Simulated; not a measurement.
One crystal and one scan (energy against volume) at two levels, PBE (plane waves to 420 eV, PAW, scalar-relativistic) and r2SCAN (plane waves to 500 eV, PAW, scalar-relativistic), each from its own relaxed cell and on its own mesh.

The crystal is BeSe (zinc blende); the cell is scaled evenly about its relaxed volume V₀.

Energies are smeared free energies. BeSe was relaxed with its symmetry unable to fall. Both scans cover V/V₀ from 0.840 to 1.160.

| quantity | run 1 | run 2 |
|---|---|---|
| Lattice constant a (Å) | 5.178 | 5.162 |
| Pressure at the smallest volume (GPa) | 18.4 | 19.4 |
| Energy cost of the largest compression (meV/atom) | 138.0 | 145.0 |
| Energy cost of the largest expansion (meV/atom) | 81.6 | 85.8 |
| Bulk modulus B₀ (third-order Birch-Murnaghan fit) (GPa) | 75.1 | 79.7 |
| Pressure for 5 % compression (fit) (GPa) | 4.3 | 4.5 |

Question: Which run is which level?

Answer: Run 1 is PBE, run 2 is r2SCAN. PBE gives the higher value for: lattice constant a. PBE gives the lower value for: pressure at the smallest volume; energy cost of the largest compression; energy cost of the largest expansion; bulk modulus B₀. Neither level is exact: the differences show how much the result hangs on the functional.

(Under strain, the slope of the energy per volume gives the stress and its curvature an elastic modulus.)
